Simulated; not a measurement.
**Computed properties of In$_{3}$Ru**

In3Ru:
```cif
data_In12Ru4
_chemical_formula_sum 'In12 Ru4'
_space_group_name_H-M_alt 'P 1'
_space_group_IT_number 1
_cell_length_a 7.02200
_cell_length_b 7.02200
_cell_length_c 7.29822
_cell_angle_alpha 90.000
_cell_angle_beta 90.000
_cell_angle_gamma 90.000
loop_
_space_group_symop_operation_xyz
  'x, y, z'
loop_
_atom_site_label
_atom_site_type_symbol
_atom_site_fract_x
_atom_site_fract_y
_atom_site_fract_z
_atom_site_occupancy
In1 In 0.15520 0.15520 0.26360 1
In2 In 0.84480 0.84480 0.73640 1
In3 In 0.34480 0.65520 0.76360 1
In4 In 0.65520 0.34480 0.23640 1
In5 In 0.84480 0.84480 0.26360 1
In6 In 0.15520 0.15520 0.73640 1
In7 In 0.65520 0.34480 0.76360 1
In8 In 0.34480 0.65520 0.23640 1
In9 In 0.50000 0.00000 0.00000 1
In10 In 0.50000 0.00000 0.50000 1
In11 In 0.00000 0.50000 0.50000 1
In12 In 0.00000 0.50000 0.00000 1
Ru1 Ru 0.65599 0.65599 0.00000 1
Ru2 Ru 0.34401 0.34401 0.00000 1
Ru3 Ru 0.84401 0.15599 0.50000 1
Ru4 Ru 0.15599 0.84401 0.50000 1
```

Space group P4_2/mnm (No. 136); conventional cell a = 7.022 Å, b = 7.022 Å, c = 7.298 Å, α = 90.00°, β = 90.00°, γ = 90.00°.

Method: the unnamed program at the r²SCAN level (PAW). Geometry: relaxed at this level of theory. Other levels are named where they apply.

Cell and energy:

- Volume per atom = 22.49 Å³
- Density = 8.22 g/cm³
- Formation energy from the elements (no fitted shifts) = -0.24 eV/atom

Electronic structure:

Band gap: 0.38 eV (indirect)
Valence-band maximum: on the A–Z line, 12 % of the way from A
Conduction-band minimum: on the Γ–Z line, 78 % of the way from Γ (2 equivalent valleys)
Smallest direct gap on the standard path: 0.77 eV
Electron effective mass: 0.52, 0.93, 0.93 mₑ (principal values)
Electron effective mass with spin–orbit coupling: 0.53, 0.93, 0.93 mₑ (principal values)
Hole effective mass: 0.22, 0.24, 1.1 mₑ (principal values)
Hole effective mass with spin–orbit coupling: 0.22, 0.24, 1.3 mₑ (principal values)
HSE06 gap on the r²SCAN cell: 0.56 eV
Gap with spin–orbit coupling: 0.38 eV

Mechanics:

Bulk modulus (Birch–Murnaghan fit): 93.2 GPa
Pressure derivative B′: 4.8

Charges:

* **Bader charges**: In +0.27 to +0.29, Ru -0.86 e

The workflow started from a Materials Project entry (that database holds measured and hypothetical structures alike); the Crystallography Open Database copy checked does not list it. Its standing as an ambient phase is unchecked. The r²SCAN relaxation kept the symmetry of its start; whether a distortion lowers the energy is not shown. The run is not spin-polarised. The references are the lowest solids computed at this level, not always the standard phases. Scalar-relativistic: spin–orbit coupling is off unless named, which matters more the heavier the elements.

Potentials: the later of the program's two PAW sets.
